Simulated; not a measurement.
Input file for the program:

Input:
```yaml
crystal:
  lattice:
    - [3.6500001196, 0.0, 0.0]
    - [-1.8250000598, 3.1609928274, 0.0]
    - [0.0, 0.0, 5.73415]
  atoms:
    - { symbol: Y, position: [0.3333333333, 0.6666666667, 0.75] }
    - { symbol: Y, position: [0.6666666667, 0.3333333333, 0.25] }
kpoints:
  mp_grid: { grid: [10, 10, 6] }
basis: { xc_grid: 2 }
hamiltonian:
  xc: lda
  pseudopotentials: { paw: { folder: ./paw }, kind: paw }
scf:
  occupations: { method: gaussian, width: 0.1 }
relax:
  f_tol: 0.02
  max_steps: 150
  cell: {}
output: { eigenvalues: true }
```

Output (shortened):

```
Pseudopotential: Y, paw, valence charge 11
Functional definition: SPW92
Crystal: 2 atoms, lattice volume = 66.158 Å³
Basis set: ecut = 420 eV, 1291 PW (Γ), exchange–correlation on 50×50×80 points (8 copies of the dense FFT grid, shifted against one another)
Bands: 15, of which v1, the nominal top of the filled ones, is band 11 counted from 1 (10 counted from 0)
Symmetry: 24 space group operations
Space group: P63/mmc (ITA 194), of the structure as read, at distance tolerance 4.0e-5 Å
k-points: 56 of 600
SCF iter   1: F=—  HF=-7491.136072 eV  |F-HF|=—  |Δ(HF+E_count)|=         —  Δρ=1.19e-2  dr2=1.57e-1  ethr=3.10e-3  ⟨swp⟩=4.4  Hψ=3665  notcnv=0
preconditioner: auto → Kerker (q_TF=auto, 2.271 Å⁻¹)
SCF iter   2: F=—  HF=-7491.102287 eV  |F-HF|=—  |Δ(HF+E_count)|=   3.38e-2  Δρ=7.70e-3  dr2=6.47e-2  ethr=7.15e-4  ⟨swp⟩=1.2  Hψ=1310  notcnv=0  defer=2
SCF iter   3: F=—  HF=-7491.080250 eV  |F-HF|=—  |Δ(HF+E_count)|=   2.20e-2  Δρ=9.65e-4  dr2=6.63e-4  ethr=2.94e-4  ⟨swp⟩=3.0  Hψ=1605  notcnv=0  defer=2
SCF iter   4: F=—  HF=-7491.080255 eV  |F-HF|=—  |Δ(HF+E_count)|=   5.41e-6  Δρ=1.94e-4  dr2=2.26e-5  ethr=3.01e-6  ⟨swp⟩=1.8  Hψ=942  notcnv=0  defer=2
SCF iter   5: F=—  HF=-7491.080253 eV  |F-HF|=—  |Δ(HF+E_count)|=   2.10e-6  Δρ=3.85e-5  dr2=7.98e-7  ethr=1.03e-7  ⟨swp⟩=2.2  Hψ=1425  notcnv=0  defer=2
SCF iter   6: F=-7491.080253 eV  HF=-7491.080253 eV  |F-HF|=3.25e-9  |Δ(HF+E_count)|=   1.79e-7  Δρ=7.27e-6  dr2=2.19e-8  ethr=4.55e-10  ⟨swp⟩=5.4  Hψ=3739  notcnv=0
SCF 1 converged in 6 iterations: F = -7491.080253 eV  dr2 = 2.19e-8
relax step   1: F+E_penalty+E_count = -7491.08025328 eV  Δ(F+E_penalty+E_count) = +0.000e0 eV  max|allowed force component| = 3.701e-17 eV/Å  Δτ_max = 0.0000 Å  P = -3.916 GPa  Ω = 66.158 Å³  (6 SCF iters, dr2 threshold 1.00e-7 eV, accepted)
Crystal: 2 atoms, lattice volume = 59.758 Å³
Basis set: ecut = 420 eV, 1153 PW (Γ), exchange–correlation on 50×50×80 points (8 copies of the dense FFT grid, shifted against one another)
iter 1 solved again at ethr=2.13e-6 eV; its pass at ethr=3.10e-3 eV (dr2=4.68e-4 eV) is discarded
SCF iter   1: F=—  HF=-7491.163913 eV  |F-HF|=—  |Δ(HF+E_count)|=         —  Δρ=1.18e-3  dr2=5.49e-4  ethr=2.13e-6  ⟨swp⟩=2.1  Hψ=6304  notcnv=0
preconditioner: auto → Kerker (q_TF=auto, 2.310 Å⁻¹)
SCF iter   2: F=—  HF=-7491.163896 eV  |F-HF|=—  |Δ(HF+E_count)|=   1.68e-5  Δρ=6.62e-4  dr2=1.85e-4  ethr=2.13e-6  ⟨swp⟩=1.6  Hψ=1203  notcnv=0
SCF iter   3: F=—  HF=-7491.163906 eV  |F-HF|=—  |Δ(HF+E_count)|=   1.05e-5  Δρ=7.84e-5  dr2=3.88e-6  ethr=8.42e-7  ⟨swp⟩=2.1  Hψ=1351  notcnv=0
SCF iter   4: F=-7491.163906 eV  HF=-7491.163906 eV  |F-HF|=2.96e-9  |Δ(HF+E_count)|=   2.35e-7  Δρ=1.37e-5  dr2=1.15e-7  ethr=9.09e-10  ⟨swp⟩=3.1  Hψ=3424  notcnv=0
SCF 2 converged in 4 iterations: F = -7491.163906 eV  dr2 = 1.15e-7
relax step   2: F+E_penalty+E_count = -7491.16390595 eV  Δ(F+E_penalty+E_count) = -8.365e-2 eV  max|allowed force component| = 9.483e-17 eV/Å  Δτ_max = 0.0000 Å  P = +0.127 GPa  Ω = 59.758 Å³  energy of the carried Pulay correction = +1.578e-4 eV  (4 SCF …
Crystal: 2 atoms, lattice volume = 59.936 Å³
iter 1 solved again at ethr=2.21e-8 eV; its pass at ethr=3.10e-3 eV (dr2=4.86e-6 eV) is discarded
SCF iter   1: F=—  HF=-7491.164013 eV  |F-HF|=—  |Δ(HF+E_count)|=         —  Δρ=5.35e-5  dr2=1.07e-6  ethr=2.21e-8  ⟨swp⟩=3.3  Hψ=5930  notcnv=0
preconditioner: auto → Kerker (q_TF=auto, 2.309 Å⁻¹)
SCF iter   2: F=—  HF=-7491.164013 eV  |F-HF|=—  |Δ(HF+E_count)|=   5.65e-8  Δρ=3.05e-5  dr2=3.66e-7  ethr=4.86e-9  ⟨swp⟩=1.0  Hψ=840  notcnv=0
SCF iter   3: F=-7491.164013 eV  HF=-7491.164013 eV  |F-HF|=1.78e-9  |Δ(HF+E_count)|=   4.54e-9  Δρ=3.12e-6  dr2=6.21e-9  ethr=3.49e-10  ⟨swp⟩=2.9  Hψ=3125  notcnv=0
SCF 3 converged in 3 iterations: F = -7491.164013 eV  dr2 = 6.21e-9
relax step   3: F+E_penalty+E_count = -7491.16401304 eV  Δ(F+E_penalty+E_count) = -1.071e-4 eV  max|allowed force component| = 7.864e-17 eV/Å  Δτ_max = 0.0000 Å  P = -0.003 GPa  Ω = 59.936 Å³  energy of the carried Pulay correction = +1.533e-4 eV  (3 SCF …
Crystal: 2 atoms, lattice volume = 59.936 Å³
Basis set: ecut = 420 eV, 1153 PW (Γ), exchange–correlation on 48×48×80 points (8 copies of the dense FFT grid, shifted against one another)
iter 1 solved again at ethr=1.90e-7 eV; its pass at ethr=3.10e-3 eV (dr2=4.17e-5 eV) is discarded
SCF iter   1: F=—  HF=-7491.163828 eV  |F-HF|=—  |Δ(HF+E_count)|=         —  Δρ=5.50e-5  dr2=2.29e-7  ethr=1.90e-7  ⟨swp⟩=3.1  Hψ=6272  notcnv=0
preconditioner: auto → Kerker (q_TF=auto, 2.309 Å⁻¹)
SCF iter   2: F=—  HF=-7491.163827 eV  |F-HF|=—  |Δ(HF+E_count)|=   2.28e-7  Δρ=2.83e-5  dr2=6.02e-8  ethr=1.04e-9  ⟨swp⟩=1.9  Hψ=1111  notcnv=0
SCF iter   3: F=—  HF=-7491.163827 eV  |F-HF|=—  |Δ(HF+E_count)|=  6.13e-10  Δρ=7.99e-7  dr2=2.64e-10  ethr=2.74e-10  ⟨swp⟩=2.0  Hψ=1128  notcnv=0
SCF iter   4: F=-7491.163827 eV  HF=-7491.163827 eV  |F-HF|=7.28e-12  |Δ(HF+E_count)|=  7.19e-11  Δρ=1.79e-7  dr2=9.53e-12  ethr=1.00e-12  ⟨swp⟩=6.4  Hψ=3896  notcnv=0
SCF 4 converged in 4 iterations: F = -7491.163827 eV  dr2 = 9.53e-12
relax step   4: F+E_penalty+E_count = -7491.16382732 eV  Δ(F+E_penalty+E_count) = +1.857e-4 eV  max|allowed force component| = 6.014e-17 eV/Å  Δτ_max = 0.0000 Å  P = -0.002 GPa  Ω = 59.936 Å³  stress off target by 4.82e-2 GPa  SCF on the basis re-selected at …
basis re-selected at this cell: Δ(F+E_penalty+E_count) = +1.857e-4 eV, ΔP = +0.001 GPa vs the last step
the relaxation is at rest under the 24 symmetry operations that the run kept from its start: a minimum is not shown …
SCF converged after 4 iterations
Stability not checked: this state was not tested for a lower state beside it, because too few of the mixer's solves of this state at the end of the SCF gave a …
Free energy (F): -7491.163827 eV
Harris-Foulkes:  -7491.163827 eV  (|F-HF|=7.28e-12)
Internal energy: -7491.148502 eV  (E = F + TS)
E sigma→0 (E₀):  -7491.156165 eV
Entropy (-TS):   -0.015325 eV (-7.663 meV/atom)
Fermi energy:    10.214045 eV
--- Per-component energies (eV) ---
  E_band       = -220.282095
  E_kinetic    = 634.161435
  E_local      = -1146.484585  (includes V_loc(G=0)·N_el)
  E_nonlocal   = 62.143559
  E_hartree    = 361.740098
  E_xc         = -354.221184
  E_vxc        = -410.300651  (∫ρ·V_xc dr)
  E_paw        = -5429.696496  (= ΣΔE_a)
  E_vpaw       = -83.282105  (= ΣTr[D̂ρ^β])
  E_aug_tail   = 0.000046  (compensation charges beyond the density's cutoff)
  E_ewald      = -1619.450544
  E_core_change = 0.659170  (= ΣΔE_core)
  E_smearing   = -0.015325  (= −TS)
  E_closure    = 0.000000  (closes the sum)
  Σ components = -7491.163827   (vs F -7491.163827, Δ=0.00e0)
  [band-id]    e_kinetic+e_local+e_nonlocal+2·e_hartree+e_vxc+e_vpaw+e_augmentation_tail = -220.282107   (vs E_band -220.282095, Δ=-1.22e-5)
--- Forces (eV/Å), atoms counted from 1 ---
  atom   1  Y      0.00000000     0.00000000     0.00000000
  atom   2  Y      0.00000000     0.00000000     0.00000000
  max |Σ_I F_I| component: 2.78e-17 eV/Å
--- Stress (GPa, compression-positive) ---
        0.021073       0.000000       0.000000
        0.000000       0.021073       0.000000
        0.000000       0.000000      -0.048216
  P = ⅓ Tr σ = -0.0020 GPa (-0.020 kbar)
--- Band table (eV; the first three rows and the last of 56) ---
  k-point 0: bands = ["-32.1374", "-32.0206", "-12.6024", "-11.9518", "-11.9518", "-11.8231", "-11.8231", "-11.7642", "5.4230", "8.2005", "11.5511", "11.9464", "11.9464", "12.4114", "12.6489"]
  k-point 1: bands = ["-32.1297", "-32.0286", "-12.5500", "-11.9432", "-11.9432", "-11.8318", "-11.8318", "-11.8246", "5.6276", "8.1181", "11.3034", "11.8304", "11.8304", "12.2154", "12.4681"]
  k-point 2: bands = ["-32.1085", "-32.0501", "-12.4043", "-11.9861", "-11.9199", "-11.9199", "-11.8555", "-11.8555", "6.1976", "7.7329", "11.0339", "11.7306", "11.7390", "11.7390", "12.1163"]
  k-point 55: bands = ["-32.0228", "-32.0228", "-12.4408", "-12.4408", "-12.2099", "-12.2099", "-11.9043", "-11.9043", "9.4086", "9.4086", "10.1134", "10.1134", "10.7421", "10.7421", "13.0410"]
--- Relaxed structure (3 steps of the walk, 3 accepted, 1 SCFs on fresh bases) ---
  F+E_penalty+E_count = -7491.16382732 eV   max|allowed force component| = 6.014e-17 eV/Å   (the final SCF, on the basis selected at the relaxed cell)
  cell:  # Å, volume = 59.9357 Å³
    - [3.5491030359529674, 0.0, 0.0]
    - [-1.7745515179764837, 3.0736133897837457, 0.0]
    - [0.0, 0.0, 5.494368900021012]
  atoms:
    - { symbol: Y, position: [0.3333333333333332, 0.6666666666666664, 0.7499999999999999] }
    - { symbol: Y, position: [0.6666666666666665, 0.3333333333333332, 0.24999999999999997] }
```

Cost: roughly 9 core-seconds on shared cores.

Space group P6_3/mmc (hcp (Mg type)). The cell was relaxed with LDA under the symmetry of its start. No spin polarisation was allowed. Spin–orbit coupling is left out wherever it is not named.

Potentials: the earlier of the program's two PAW sets. The files were generated under PBE; for other functionals the program regenerates the frozen cores, and for LDA and PBEsol the local potential too.

The program is a plane-wave DFT code.
